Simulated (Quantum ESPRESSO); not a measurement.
**Quadrupole interaction in MgH2**

```
CELL_PARAMETERS angstrom
      4.78923     0.00000     0.00000
      0.00000     4.78923     0.00000
      0.00000     0.00000     4.78923
ATOMIC_POSITIONS crystal
  Mg 0.50000 0.50000 0.00000
  Mg 0.00000 0.50000 0.50000
  Mg 0.00000 0.00000 0.00000
  Mg 0.50000 0.00000 0.50000
  H  0.15606 0.84394 0.34394
  H  0.84394 0.15606 0.65606
  H  0.34394 0.15606 0.84394
  H  0.65606 0.84394 0.15606
  H  0.65606 0.65606 0.65606
  H  0.34394 0.34394 0.34394
  H  0.84394 0.34394 0.15606
  H  0.15606 0.65606 0.84394
```
The cell comes from the Materials Project (a computed structure). It is MgH2 in Pa-3; whether this form has been observed was not checked. Stability against distortions was not tested.

Computed: field gradients by the PAW reconstruction of the field gradient on a scalar-relativistic PBE ground state (a modified build of Quantum ESPRESSO, JTH datasets), 30 Ha, k-mesh 5×5×5 through Γ.

| site | site symmetry | Vzz (a.u.) | η_Q | ∣C_Q∣ (MHz) |
|---|---|---|---|---|
| Mg (atoms 1, 2, 3, 4) | -3 | 0.096 | 0.00 | 4.49 (²⁵Mg) |
| H (atoms 5, 6, 7, 8, 9, 10, …) | 3 | -0.051 | 0.00 | 0.035 (²H) |

Quadrupole moments taken as inputs (sizes, barn, from the tables of PySCF and pymatgen): ²⁵Mg 0.199, ²H 0.00286.

Convention: |Vzz| is the largest principal value, η_Q = (Vxx − Vyy)/Vzz, |C_Q| = |eQVzz/h|. Cores are frozen. Against all-electron runs on small test molecules, this scheme's |Vzz| missed by −3 to +1 % on H. Mg had no test against all-electron runs.
